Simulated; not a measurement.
CsSnBr$_{3}$ (cubic perovskite)

```xyz
5
Lattice="5.8964 0.0000 0.0000 0.0000 5.8964 0.0000 0.0000 0.0000 5.8964" Properties=species:S:1:pos:R:3 pbc="T T T"
Cs     0.0000     0.0000     0.0000
Sn     2.9482     2.9482     2.9482
Br     0.0000     2.9482     2.9482
Br     2.9482     2.9482     0.0000
Br     2.9482     0.0000     2.9482
```

The slice is a {100} plane (indices of the conventional cell) through the point (0.500, 0.500, 0.500) (fractional), which is u = v = 0, spanned by u = [100] and v = [010] in vectors of this cell: u (5.90 Å) and v (5.90 Å, at 90° to u). It covers one period; positions are fractions (u, v).

The numbers are results of PBE (plane waves to 420 eV, PAW, scalar-relativistic), not measurements. k mesh 6×6×6. These are valence fields of a PAW run, semicore shells included where kept as valence: close to a nucleus they are smooth pseudo fields. CsSnBr3 was placed on the cubic-perovskite prototype, a phase that it is known to take at and above about room temperature. CsSnBr3 was relaxed with its symmetry unable to fall.

Question: What is the valence density on the shortest Sn–Br line in this plane (2.95 Å), at its minimum between the atoms?

Answer: 0.23 e/Å³.

Question: What is the ELF at the density minimum of the shortest Sn–Br line in this plane (2.95 Å)?

Answer: 0.3.

Question: Sketch the electrostatic potential energy of an electron, from the cell's mean on this plane as a map.

Answer: 
```
|xxxxxxxx    ==--  xxxxxxxxxxxxxx  --==    xxxxxx|
|xxxxxxxx  ..++++..xxxxxxxxxxxxxx..++++..  xxxxxx|
|xxxxxx    ==****==  xxxxxxxxxx  ==****==    xxxx|
|xx      --++##%%##++::  xx  ::++##%%##++--      |
|    ..==++##%%@@%%%%##**++**##%%%%@@%%##++==..  |
|--==++**##%%@@@@@@@@@@@@%%@@@@@@@@@@@@%%##**++==|
|----++**%%@@@@@@@@@@@@@@@@@@@@@@@@@@@@@@%%**++--|
|xx  ..==##%%@@@@@@@@@@@@@@@@@@@@@@@@@@%%##==..  |
|xxxxxx  ++%%@@@@@@@@@@@@@@@@@@@@@@@@@@%%++  xxxx|
|xxxxxxxx::##@@@@@@@@@@@@@@@@@@@@@@@@@@##::xxxxxx|
|xxxxxxxx  **@@@@@@@@@@@@@@@@@@@@@@@@@@**  xxxxxx|
|xxxxxxxxxx++%%@@@@@@@@@@@@@@@@@@@@@@%%++xxxxxxxx|
|xxxxxxxx  **@@@@@@@@@@@@@@@@@@@@@@@@@@**  xxxxxx|
|xxxxxxxx::##@@@@@@@@@@@@@@@@@@@@@@@@@@##::xxxxxx|
|xxxxxx  ++%%@@@@@@@@@@@@@@@@@@@@@@@@@@%%++  xxxx|
|xx  ..==##%%@@@@@@@@@@@@@@@@@@@@@@@@@@%%##==..  |
|----++**%%@@@@@@@@@@@@@@@@@@@@@@@@@@@@@@%%**++--|
|--==++**##%%@@@@@@@@@@@@%%@@@@@@@@@@@@%%##**++==|
|    ..==++##%%@@%%%%##**++**##%%%%@@%%##++==..  |
|xx      --++##%%##++::  xx  ::++##%%##++--      |
|xxxxxx    ==****==  xxxxxxxxxx  ==****==    xxxx|
|xxxxxxxx  ..++++..xxxxxxxxxxxxxx..++++..  xxxxxx|
|xxxxxxxx    ==--  xxxxxxxxxxxxxx  --==    xxxxxx|
|xxxxxxxxxx  ----xxxxxxxxxxxxxxxxxx----  xxxxxxxx|
```
Scale: ten equal steps from -3.00 (start of ' ') to 5.48 (end of '@'), in the order ' .:-=+*#%@'. Values: electrostatic potential energy of an electron, from the cell's mean, in eV. The map has 24 points along u (two characters each, u = 0 at the left) and 24 along v (v = 0 in the bottom row). Points within 1 Å of a nucleus are blanked (x), as the pseudised field means little there. Values under -3 eV are set to -3. The zero, the cell's mean, hangs on the PAW cores.
